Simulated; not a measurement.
NaF (rock salt, Fm-3m) at seven volumes, PBE (plane waves, PAW), scaled uniformly. One row is withheld.

```json
[
 {"V (Å³/atom)": "11.817", "P (GPa)": "5.24", "gap on the k-mesh (eV)": "6.60"},
 {"V (Å³/atom)": "12.206", "P (GPa)": "3.20", "gap on the k-mesh (eV)": "6.42"},
 {"V (Å³/atom)": "12.596", "P (GPa)": "1.47", "gap on the k-mesh (eV)": "6.25"},
 {"V (Å³/atom)": "12.986", "P (GPa)": "0.01", "gap on the k-mesh (eV)": "6.09"},
 {"V (Å³/atom)": "13.375", "P (GPa)": "?", "gap on the k-mesh (eV)": "?"},
 {"V (Å³/atom)": "13.765", "P (GPa)": "-2.28", "gap on the k-mesh (eV)": "5.80"},
 {"V (Å³/atom)": "14.154", "P (GPa)": "-3.17", "gap on the k-mesh (eV)": "5.67"}
]
```

Problem. Fit the shown pressures and predict the withheld one.

Solution. P = (3/2)B₀(x^(7/2) − x^(5/2))[1 + (3/4)(B′ − 4)(x − 1)] with x = (V₀/V)^(2/3). Least squares on the six rows gives V₀ = 12.988 Å³/atom, B₀ = 44.8 GPa, B′ = 4.51. At V = 13.375, x = 0.9806 and P = -1.23 GPa. The run itself gave -1.23 GPa.

Problem. Do the same for the gap.

Solution. A parabola in y = ln(V/V₀) gives E_g = 6.09 + (-5.1)y + (3)y² eV; at y = 0.0294 that is 5.94 eV. The run gave 5.94 eV.

Symmetry was held in the PBE relaxation; phonons on a q-mesh show no instability.

Potentials: the later of the program's two PAW sets.
